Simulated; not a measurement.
A generated cell, not matched to a known phase here, of IrSe$_{2}$: P4₂/mnm (No. 136), tP6, rutile type; a = b = 5.5981 Å, c = 3.9012 Å, α = β = γ = 90.00°; Ir 2a (0.000, 0.000, 0.000); Se 4f (0.308, 0.308, 0.000). Level of theory: PBEsol (plane waves to 420 eV, PAW, scalar-relativistic). Element references, the lowest calculated here: Ir (Fm-3m), Se (P3₁21).

Total energies (eV/atom, σ → 0; comparable only within this code, potentials and settings):

| phase | E (eV/atom) |
|---|---|
| IrSe2 (P4₂/mnm) | -7549.221 |
| Ir (Fm-3m) | -11799.034 |
| Se (P3₁21) | -5424.207 |

**Question.** What is the formation energy of this P4₂/mnm form of IrSe2 from the elements?

**Answer.** E_f = -7549.221 − [1 × (-11799.034) + 2 × (-5424.207)] / 3 = -0.07 eV/atom (-0.2 eV per formula unit).

A lower structure of this composition may exist.

Static energies, no anion corrections, no zero-point energy. Values are rounded to 0.01 eV/atom. Not shown to be the ambient phase of their composition (a lower form may be missing, and a cell relaxed within its start's symmetry can be a saddle point): IrSe2 (P4₂/mnm). Spin-orbit coupling is missing from these energies, which matters for elements this heavy. The compounds carry no spin polarisation. A magnetic state may lie lower.
